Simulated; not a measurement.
The relaxed structure here is a generated cell of HfN: the first start was made by placing the elements on the sites of a structure type, and the end was not matched to a known phase here, so it may be hypothetical. Known forms of HfN include space group No. 225.

The end point of a relaxation of HfN. The numbers are results of PBE (plane waves to 420 eV, PAW, scalar-relativistic), not measurements.

```cif
data_Hf4N4
_chemical_formula_sum 'N4 Hf4'
_space_group_name_H-M_alt 'P 1'
_space_group_IT_number 1
_cell_length_a 5.97063
_cell_length_b 3.39898
_cell_length_c 5.97234
_cell_angle_alpha 90.000
_cell_angle_beta 90.003
_cell_angle_gamma 90.000
loop_
_space_group_symop_operation_xyz
  'x, y, z'
loop_
_atom_site_label
_atom_site_type_symbol
_atom_site_fract_x
_atom_site_fract_y
_atom_site_fract_z
_atom_site_occupancy
N1 N 0.80423 0.00000 0.64046 1
N2 N 0.35967 0.50000 0.80418 1
N3 N 0.64033 0.50000 0.19582 1
N4 N 0.19577 0.00000 0.35954 1
Hf1 Hf 0.83091 0.00000 0.28905 1
Hf2 Hf 0.28883 0.50000 0.16888 1
Hf3 Hf 0.71117 0.50000 0.83112 1
Hf4 Hf 0.16909 0.00000 0.71095 1
```

Question: Find the space group and the Wyckoff positions (tolerance 0.01 Å).

Answer: Space group P4₂/m (No. 84); a = b = 5.971 Å, c = 3.399 Å, α = β = γ = 90.00°

```tsv
atom	site	symmetry	x	y	z
N	4j	m..	0.3041	0.1404	0.0000
Hf	4j	m..	0.6692	0.2110	0.0000
```

Question: Give the shortest distances between elements (the closest pairs, up to four, under 3.6 Å).

Answer: Hf–N 2.10 Å; N–N 2.88 Å; Hf–Hf 3.23 Å.

| Quantity | Result |
|---|---|
| Volume per atom | 15.15 Å³ |
| Band gap | no gap (metallic) |
| Density of states at the Fermi level | about 0.35 states/eV/atom (0.05 eV Fermi–Dirac broadening, 8×14×8 k-mesh) |

No spin polarisation in the result.

It was reached from a disturbed copy of a P4₂/mnm (No. 136) cell (AFLOW prototype AB_tP8_136_g_f (as in BeO)), against which it lies -0.09 eV/atom.
